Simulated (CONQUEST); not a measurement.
CONQUEST run on CdTe (F-43m, 8 atoms in the cell; from Materials Project mp-406, changed as shown): self-consistent single point.

Computed with PBE, numerical atomic orbitals double-zeta with polarisation (the shipped basis), PseudoDojo norm-conserving potentials made for PBE in CONQUEST.

The change in words: lattice scaled by 1.015. Reference geometry (F-43m):
```
CdTe
1.0
    6.56423     0.00000     0.00000
    0.00000     6.56423     0.00000
    0.00000     0.00000     6.56423
Cd Te
4 4
Direct
  0.00000   0.00000   0.00000
  0.00000   0.50000   0.50000
  0.50000   0.00000   0.50000
  0.50000   0.50000   0.00000
  0.25000   0.25000   0.75000
  0.25000   0.75000   0.25000
  0.75000   0.25000   0.25000
  0.75000   0.75000   0.75000
```

Reference input (self-consistent single point, DFT, PBE, numerical atomic orbitals double-zeta with polarisation (the shipped basis), PseudoDojo norm-conserving potentials made for PBE): basis = DZP; Diag.MPMeshX, Y, Z = 5 5 5; potentials = PseudoDojo norm-conserving PBE; Grid.GridCutoff = 140 Ha; DM.SolutionMethod = diagon; Diag.kT = 0.000367 Ha; Diag.GammaCentred = true; minE.SCTolerance = 1.0e-06; SC.MaxIters = 100; SC.LinearMixingFactor = 0.3; AtomMove.TypeOfRun = static. This run's input differs from it in these lines:

```diff
@@ -30,5 +30,5 @@
 # file: CdTe.in
-     6.564230000      0.000000000      0.000000000
-     0.000000000      6.564230000      0.000000000
-     0.000000000      0.000000000      6.564230000
+     6.662693000      0.000000000      0.000000000
+     0.000000000      6.662693000      0.000000000
+     0.000000000      0.000000000      6.662693000
 8
```

Output, abridged:

```
    new_SC_potl: Starting.  Tolerance:  0.10000E-05

    PulayMixSC: Starting Pulay mixing, A_up =  0.300 A_dn =  0.300
    PulayMixSC: Spin non-polarised calculation.
          Harris-Foulkes Energy            :     -1120.863513540080021 Ha
          (TS=0 as O(N) or entropic contribution is negligible)
          DFT Total Energy                 :     -1120.761611870250817 Ha
          Total number of electrons        :       143.999999999993918
    PulayMixSC: Pulay iteration     1 residual:              0.78583E-03
          Harris-Foulkes Energy            :     -1120.823378670123930 Ha
   [... lines left out ...]
          (TS=0 as O(N) or entropic contribution is negligible)
          DFT Total Energy                 :     -1120.817652691150215 Ha
          Total number of electrons        :       144.000158654828681
    PulayMixSC: Pulay iteration     6 residual:              0.45407E-05
          Harris-Foulkes Energy            :     -1120.817653236434126 Ha
          (TS=0 as O(N) or entropic contribution is negligible)
          DFT Total Energy                 :     -1120.817653235011221 Ha
          Total number of electrons        :       144.000158507499577
    PulayMixSC: Pulay iteration     7 residual:              0.15019E-06
    PulayMixSC: Reached SCF tolerance of  0.15019E-06 after      7 iterations
      | Number of electrons      =       144.000159
      |* band energy as 2Tr[K.H] =      -180.452325244271350 Ha
      |  screened ion-ion energy =      -893.675823257438424 Ha
      |  Ha correction           =         4.208644505066909 Ha
      |  XC correction           =       -50.898142618298209 Ha
      |* Harris-Foulkes energy   =     -1120.817653236434126 Ha
      |* DFT total energy        =     -1120.817653235011221 Ha
      |  estimated accuracy      =        -0.000000001422904 Ha

    force: Forces on atoms (Ha/A )
    force:  Atom   X              Y              Z
    force:     1  -0.0000000000   0.0000000000   0.0000000000
   [... zero for the other atoms too ...]

    force: Maximum force :        0.00000000(Ha/A ) on atom         2 in z direction
    force: Force Residual:        0.00000000 Ha/A
    force: Total stress:          0.09520194    -0.00000000     0.00000000 GPa
                            -0.00000000     0.09520194    -0.00000000
                             0.00000000    -0.00000000     0.09520194
    force: Average pressure:     -0.09520194 GPa

    force: Finished force
    get_E_and_F: Change in energy during last step of electronic optimisation:  0.77359E-06
```

The run converged in 7 iterations. CONQUEST prints the stress tensor with tension positive. Against the reference run the free energy drops by 6.5 meV/atom and the pressure goes from 1.48 to -0.10 GPa.

Spin-orbit coupling is left out, which matters for bands and gaps with elements this heavy. The program uses no crystal symmetry, so grid and mesh can part values that symmetry would make equal. The atom-centred basis is finite, which shifts total energies and pressures against plane waves. This run is one point of a test of settings, so its values need not be converged; read them against the reference run alone. The structure comes from a collection of computed structures, made at another level of theory; the collection holds predicted forms beside known ones.

Cost on one core: roughly 110 core-seconds.
